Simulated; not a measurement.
AcAs, relaxed from a CuPt-type start to space group Fm-3m (read at 0.02 Å)

Computed with an electronic-structure code (plane waves, PAW, 600 eV cutoff): PBEsol, scalar-relativistic, no spin polarisation, 8×8×8 k-mesh, Gaussian smearing of 0.05 eV; PAW files: the program's generated set soft_2.

```
Ac As
1.0
     2.24525    1.29630    3.67260
    -2.24525    1.29630    3.67260
     0.00000   -2.59259    3.67260
Ac As
1 1
Direct
  0.50000 0.50000 0.50000
  0.00000 0.00000 0.00000
```

This is a trial structure made by placing the elements on a prototype's sites, so it needn't be the stable form.

Cell and atoms are those of this level's equilibrium.

The cell has space group Fm-3m (read at 0.01 Å). In it the stress is 0.04, 0.04, -0.05, 0.00, 0.00, 0.00 GPa, so the shape isn't fully relaxed, and the largest force component 0.000 eV/Å. Each change below starts from this cell, without further relaxation. Stress is in GPa, positive in compression, in the order xx, yy, zz, yz, xz, xy; energies are counted from the cell above and are free energies with the smearing's entropy, which match forces and stress in a metal.

Question: What happens when atom 2 (As) is moved by 0.12 Å along y?

Answer: The energy changes by 15.7 meV per cell, and the force on it along the shift is -0.290 eV/Å (−F/u = 2.41 eV/Å²). Stress: 0.04, 0.22, 0.17, 0.34, 0.00, 0.00. The gap on the mesh goes from zero (metallic) to 0.10 eV (close to the smearing width).
| atom | Fx (eV/Å) | Fy | Fz |
| --- | --- | --- | --- |
| Ac1 | 0.000 | 0.290 | 0.017 |
| As2 | 0.000 | -0.290 | -0.017 |
In a harmonic crystal the energy would rise by −½F·u = ½ × 2.41 × 0.12² eV = 17.4 meV, close to the run's value; the rest is anharmonic or numerical.

Question: A single strain component, atoms carried along, gave the stress 0.05, 0.04, -0.04, -0.01, 0.55, -0.19. Which component, and about how large?

Answer: An engineering strain of -1 % in xz; the energy changes by 1.1 meV per cell.

Scalar-relativistic only: spin–orbit splittings of the heavy atoms' levels are missing.

Cost: 3 timed runs behind this (PBEsol single point; inputs of 2 atoms) needed 6 to 11 s of wall time each, on 4 threads of Arm Neoverse V2. Launch command: `dft run input.yaml --threads 4 --pin off --max-ram 4096MiB --backend cpu --events-out ev --progress --plain --runs-dir out`. The hosts were shared, and the program was a development build.
